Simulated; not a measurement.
# Polymorphs and borrowed structures of Mg4Se3S

Mg4Se3S was placed in 6 structures, taken from a database of computed structures, borrowed from other compounds or built from prototypes, and relaxed with PBEsol and then r2SCAN+rVV10, symmetry kept. Energies are static, from a final single point; gaps are the least over its mesh and special points. Computed values for non-magnetic cells; some structures come from databases, others from prototypes and may be hypothetical.

| start | ends in | volume (Å³/atom) | energy, r2SCAN+rVV10 (meV/atom) | gap, r2SCAN+rVV10 (eV) | shaken (PBEsol) |
| --- | --- | --- | --- | --- | --- |
| Ce4Ni3Pt type (No. 25) | Pmm2 | 22.36 | 151 | 2.78 | falls 138 meV |
| Ga4Ni3Pt type (No. 146) | Pm-3m | 19.59 | 6 | 2.59 | returns (8 atoms) |
| Tl4Br3Cl type (No. 123) | P4/mmm | 19.34 | 673 | metal | falls 536 meV |
| Tb4Si3Ge type (No. 25) | Pmm2 | 22.36 | 151 | 2.78 | falls 138 meV |
| Sr4Se3S type (No. 166) | R-3m | 19.57 | 0 | 2.53 | returns (8 atoms) |
| database cell R3m (8 atoms) | R3m | 25.12 | 30 | 3.33 | returns (8 atoms) |

Energies count from the lowest cell; the last column tells what a randomly displaced small cell does when relaxed without symmetry, which tests only the distortions that fit it.

The two lowest cells, from Sr4Se3S type (No. 166) and Ga4Ni3Pt type (No. 146), differ by 6 meV an atom, too little for a functional to decide. With PBEsol some shaken cells land within 15 meV an atom of the lowest symmetric one. Other structures, not tried here, could lie lower.

The start from Tb4Si3Ge type (No. 25) relaxes into the same structure as Ce4Ni3Pt type (No. 25). The falls are PBEsol's, in meV an atom on the shaken cell's own mesh; a cell that falls isn't a minimum, and its place in the table may change once it distorts.

The cells in order of energy (the first three):
- Sr4Se3S type (No. 166): R-3m, 19.57 Å³ an atom. Mg is surrounded by 6 Se at 2.71 Å; Mg is surrounded by 3 S at 2.65 Å and 3 Se at 2.71 Å; Se is surrounded by 6 Mg at 2.71 Å; S is surrounded by 6 Mg at 2.65 Å.
- Ga4Ni3Pt type (No. 146): Pm-3m, 19.59 Å³ an atom. Mg is surrounded by 6 Se at 2.70 Å; Mg is surrounded by 2 S at 2.70 Å and 4 Se at 2.70 Å; Se is surrounded by 6 Mg at 2.70 Å; S is surrounded by 6 Mg at 2.70 Å.
- database cell R3m (8 atoms): R3m, 25.12 Å³ an atom. Mg is surrounded by 3 S at 2.50 Å and 1 Se at 2.57 Å; Mg is surrounded by 4 Se at 2.55–2.57 Å; Mg is surrounded by 1 S at 2.45 Å and 3 Se at 2.55 Å; Se is surrounded by 4 Mg at 2.55–2.57 Å; S is surrounded by 4 Mg at 2.45–2.50 Å.

The lowest symmetric cell:
```
CELL_PARAMETERS angstrom
1.90544 1.10011 12.44490
-1.90544 1.10011 12.44490
0.00000 -2.20022 12.44490
ATOMIC_POSITIONS crystal
Mg 0.87578 0.87578 0.87578
Mg 0.12422 0.12422 0.12422
Mg 0.37269 0.37269 0.37269
Mg 0.62731 0.62731 0.62731
Se 0.25153 0.25153 0.25153
Se 0.50000 0.50000 0.50000
Se 0.74847 0.74847 0.74847
S 0.00000 0.00000 0.00000
```

Spin-orbit coupling is left out.

Wall-clock times with 8 atoms in the input: r2SCAN+rVV10 single point (6 runs), 14 to 70 s each; r2SCAN+rVV10 relaxation (6 runs), 33 s to 1.9 min each; PBEsol relaxation (12 runs), 21 s to 3.8 min each. They ran on 4 threads of various Arm Neoverse and Intel Xeon processors. Launch command: `dft run input.yaml --threads 4 --pin off --max-ram 4608MiB --backend cpu --events-out ev --progress --plain --runs-dir out`. Each time covers all that its run computed. The hosts were shared, and the program was a development build.
